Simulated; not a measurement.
## ReC: all-electron results

```
CELL_PARAMETERS angstrom
2.87861 0.00000 0.00000
-1.43930 2.49295 0.00000
0.00000 0.00000 2.81421
ATOMIC_POSITIONS crystal
Re 0.00000 0.00000 0.00000
C 0.33333 0.66667 0.50000
```

Atoms are numbered in the order listed.

The cell was built from the WC type and relaxed in the same program, and has space group P-6m2; it needn't be a known or the stable phase.

Spin polarisation is left out, and whether a magnetic state lies lower isn't shown here.

No spin–orbit coupling, which matters for the heavy atoms here.

Computed with DFT, PBE, all-electron LAPW, scalar-relativistic.

Settings: a Γ-centred 16×16×14 k mesh, Fermi–Dirac smearing of 0.03 eV, basis error target 0.5 meV/atom, no spin polarisation.

```json
{"Volume per atom": "10.10 Å³", "Pressure at this cell": "0.3 kbar"}
```

(1) Predict this quantity. Löwdin charges (with 0.09 e of the cell spilling out of the atomic basis, so their sizes and signs hang on that basis).

(2) Predict this quantity. Density of states at the Fermi level (0.2 eV bin).

(3) Give the computed value. Band gap.

Answers

(1) Re1 0.78, C2 -0.69 e.

(2) 0.81 states/eV per cell.

(3) none: with an odd electron count and no spin polarisation the bands can't all be full, a metal in this set-up (spin order or a larger cell could open a gap).

Cost: the run behind this (2 atoms in its input) took 1.7 min (wall time) on one thread of Arm Neoverse V1, with a peak memory of 0.7 GiB. The command was `dft run input.yaml --threads 1 --pin off --max-ram 2048MiB --backend cpu --events-out ev --progress --plain --runs-dir out`. The host was shared, so the time is rough. The program was a development build.
